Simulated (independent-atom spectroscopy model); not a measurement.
**X-ray reflectivity of Si₃N₄ / Si**

Calculated: specular X-ray reflectivity by Parratt recursion with Névot-Croce roughness and Henke factors; no beam divergence or background; θ is the grazing angle of incidence, not 2θ. Photon energy 8047.8 eV; layers from the top.

```
layer  density (g/cm³)  thickness (nm)  roughness of its top (nm)
Si₃N₄             2.78            8.86                       0.73
   Si             2.33       substrate                       0.59
```

(θ (°), log₁₀ R): (0.100, -0.01), (0.150, -0.01), (0.200, -0.03), (0.250, -0.59), (0.300, -1.06), (0.350, -1.45), (0.400, -1.83), (0.450, -2.21), (0.500, -2.56), (0.550, -2.83), (0.600, -2.98), (0.650, -3.05), (0.700, -3.12), (0.750, -3.23), (0.800, -3.37), (0.850, -3.56), (0.900, -3.79), (0.950, -4.04), (1.000, -4.27), (1.050, -4.40), (1.100, -4.44), (1.150, -4.46), (1.200, -4.50), (1.250, -4.58), (1.300, -4.72), (1.350, -4.91), (1.400, -5.14), (1.450, -5.41), (1.500, -5.63), (1.550, -5.73), (1.600, -5.72), (1.650, -5.71), (1.700, -5.74), (1.750, -5.83), (1.800, -5.98), (1.850, -6.19), (1.900, -6.47), (1.950, -6.80), (2.000, -7.08), (2.050, -7.13), (2.100, -7.05), (2.150, -7.01), (2.200, -7.03), (2.250, -7.12), (2.300, -7.29), (2.350, -7.54), (2.400, -7.89), (2.450, -8.36), (2.500, -8.79), (2.550, -8.69)

The reflectivity stays below one half from 0.25° on. Away from its ends the grid shows 2 minima deeper than 0.02 in log₁₀ R, and log₁₀ R is -8.7 at 2.55°.
